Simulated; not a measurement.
# Energy ranking of MoF4 structures

These are results of DFT PBE, scalar-relativistic, plane waves, PAW, not measurements. Settings: cutoff 420 eV, Γ-centred meshes spaced at most about 0.3 Å⁻¹, and about 0.25 Å⁻¹ or finer for metals (2π included), Gaussian smearing. Spin is collinear in cells that carry moments; the others ran without spin or lost their moments.

Energies over the elements count from the elements' standard structures at the same level (F₂ as a molecule), with no fitted energy shifts.

All energies are static (0 K, no zero-point motion). Only the structures computed here compete, so a lower one can exist. Weakly bound directions are ill-defined at this level, which has no dispersion term (P-43m, P-6m2), and this can change margins and order among such cells. Kohn–Sham gaps at this level usually fall short of measured ones. Another magnetic order may lie lower.

Invented guesses were relaxed alike, and ends that match in structure, energy and magnetic state were merged. ΔE counts from the first row. Coordination counts F atoms around Mo (those within 1.25 times the shortest such distance or 1.15 times the sum of covalent radii). The ends were matched against large subsets of the Crystallography Open Database and the Materials Project, so a missing match doesn't prove that a structure is unreported.

```
#       reached from  type and space group  atoms  Å³/atom  coordination  ΔE (meV/atom)  gap on mesh (eV)           moments  in databases
1  SnI4 type (P-43m)       P-43m (No. 215)      5     20.1          Mo 4              0              1.65  parallel, 0.9 μB      no match
2        random cell       Im-3m (No. 229)      5     11.2          Mo 8             49              0.00  parallel, 1.2 μB      no match
3        random cell      P6/mmm (No. 191)      5     13.2          Mo 8            414              0.00  parallel, 1.2 μB      no match
4        random cell       P-6m2 (No. 187)      5     15.0          Mo 3            574              0.00              none      no match
```

The lowest: Space group P-43m (No. 215), cubic, a = 4.649 Å. Mo is surrounded by 4 F at 1.87 Å; F has 1 Mo at 1.87 Å. Its energy over the elements is −2.163 eV/atom. Whether it is stable depends on the other phases of the system, which aren't compared here. An observed structure of this formula, if there is one, may be missing.

```cif
data_structure
_symmetry_space_group_name_H-M 'P-43m'
_symmetry_Int_Tables_number 215
_cell_length_a 4.6494
_cell_length_b 4.6494
_cell_length_c 4.6494
_cell_angle_alpha 90.000
_cell_angle_beta 90.000
_cell_angle_gamma 90.000
_cell_volume 100.50
loop_
_atom_site_label
_atom_site_type_symbol
_atom_site_symmetry_multiplicity
_atom_site_Wyckoff_symbol
_atom_site_fract_x
_atom_site_fract_y
_atom_site_fract_z
_atom_site_occupancy
Mo1 Mo 1 a 0.00000 0.00000 0.00000 1
F1 F 4 e 0.23203 0.23203 0.23203 1
```

The second: Space group Im-3m (No. 229), cubic, a = 4.818 Å. Mo has 8 F at 2.09 Å; F has 2 Mo at 2.09 Å and 6 F at 2.41 Å. Counting F atoms around Mo, the first has Mo 4 and the second has Mo 8. Cells relaxed within their symmetry can be saddle points. Some structure types and database cells were kept out of the candidates from the start, so a known form may be missing.
